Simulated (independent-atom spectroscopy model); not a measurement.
Simulated ion backscattering from a thin film (Rutherford cross sections with L'Ecuyer screening, mean atomic weights, no energy loss or resonances); ideal resolution, and atoms about as light as the ion give no peak. Conditions: 1 MeV ⁴He ions, scattering angle 170°.

**Question.** Which composition gives this spectrum?

```
energy (keV)  relative intensity
          73                0.78
         362                75.9
         597                83.5
         732               100.0
```

In this model the signal per atom, relative to the largest, is 0.00780 for the peak at 73, 0.108 for the peak at 362, 0.418 for the peak at 597, 1.00 for the peak at 732.

A. Li₂VP₂O₈
B. Li₃VP₂O₈
C. LiVPO₅
D. LiVP₂O₇

**Answer.** D. Assignments: 73 Li, 362 O, 597 P, 732 V. Intensity over signal per atom gives Li 0.78/0.00780 ≈ 100, O 75.9/0.108 ≈ 700, P 83.5/0.418 ≈ 200, V 100.0/1.00 ≈ 100, in the ratio 1 : 7 : 2 : 1.
